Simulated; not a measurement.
A starting guess for ZrO₂:

```yaml
crystal:
  lattice:
    - [5.15050, 0.00000, 0.00000]
    - [0.00000, 5.21160, 0.00000]
    - [-0.85288, 0.00000, 5.24845]
  atoms:
    - { symbol: Zr, position: [0.27540, 0.03950, 0.20830] }
    - { symbol: Zr, position: [0.72460, 0.53950, 0.29170] }
    - { symbol: Zr, position: [0.72460, 0.96050, 0.79170] }
    - { symbol: Zr, position: [0.27540, 0.46050, 0.70830] }
    - { symbol: O, position: [0.07000, 0.33170, 0.34470] }
    - { symbol: O, position: [0.93000, 0.83170, 0.15530] }
    - { symbol: O, position: [0.93000, 0.66830, 0.65530] }
    - { symbol: O, position: [0.07000, 0.16830, 0.84470] }
    - { symbol: O, position: [0.44960, 0.75690, 0.47920] }
    - { symbol: O, position: [0.55040, 0.25690, 0.02080] }
    - { symbol: O, position: [0.55040, 0.24310, 0.52080] }
    - { symbol: O, position: [0.44960, 0.74310, 0.97920] }
```

Question: What pressure and largest force component does plane-wave PAW PBEsol find here?

Answer: -1.9 GPa and 0.17 eV/Å.

Question: Cell and atoms are relaxed under the start's symmetry. What changes?

Answer: The volume shrinks by 1.0 % and the energy changes by -2 meV/atom; space group P2_1/c. Structure at the end of this relaxation, on a 5×5×5 k-mesh:
```yaml
crystal:
  lattice:
    - [5.12796, 0.00000, -0.01713]
    - [0.00000, 5.21129, 0.00000]
    - [-0.86661, 0.00000, 5.22420]
  atoms:
    - { symbol: Zr, position: [0.27719, 0.04324, 0.20940] }
    - { symbol: Zr, position: [0.72281, 0.54324, 0.29060] }
    - { symbol: Zr, position: [0.72281, 0.95676, 0.79060] }
    - { symbol: Zr, position: [0.27719, 0.45676, 0.70940] }
    - { symbol: O, position: [0.07002, 0.33652, 0.34129] }
    - { symbol: O, position: [0.92998, 0.83652, 0.15871] }
    - { symbol: O, position: [0.92998, 0.66348, 0.65871] }
    - { symbol: O, position: [0.07002, 0.16348, 0.84129] }
    - { symbol: O, position: [0.44863, 0.75772, 0.47964] }
    - { symbol: O, position: [0.55137, 0.25772, 0.02036] }
    - { symbol: O, position: [0.55137, 0.24228, 0.52036] }
    - { symbol: O, position: [0.44863, 0.74228, 0.97964] }
```

Symmetry was held in the PBEsol relaxation. No spin polarisation was allowed.

Potentials: the later of the program's two PAW sets.
